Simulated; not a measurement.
## Property card for two-dimensional W₂NS₂

W₂NS₂:
```xyz
5
Lattice="3.0048 0.0000 0.0000 -1.5024 2.6022 0.0000 0.0000 0.0000 38.0000" Properties=species:S:1:pos:R:3 pbc="T T F"
S      0.0000     1.7348    15.9529
W      1.5024     0.8674    17.5588
N      0.0000     0.0000    19.1560
W      0.0000     1.7348    20.4269
S      0.0000     0.0000    22.0471
```
Free-standing layer in the xy plane with vacuum along z and no interaction between images.

Method: r²SCAN+D4 in a plane-wave PAW code. Lattice and atoms are relaxed at this level; other levels are named.

Structure:

- In-plane lattice: a = 3.005 Å
- Distance between the outermost nuclei: 6.09 Å

Electronic structure:

- Electronic character = metallic
- Work function = 4.20 from the upper, 5.17 eV from the lower vacuum level
- Step of the vacuum level across the layer = 0.97 eV
- Gap with spin–orbit coupling = none

Space group P3m1 (M2XT2 MXene (mixed sites)-type). The layer was typed in or built on a layer type; whether it exists free-standing was not checked. Symmetry was held in the r²SCAN+D4 relaxation; its stability against distortions is not shown here. The workflow began spin-polarised and lost its moments. Scalar-relativistic: spin–orbit coupling is off unless named, which matters more the heavier the elements.

Potentials: the later of the program's two PAW sets.
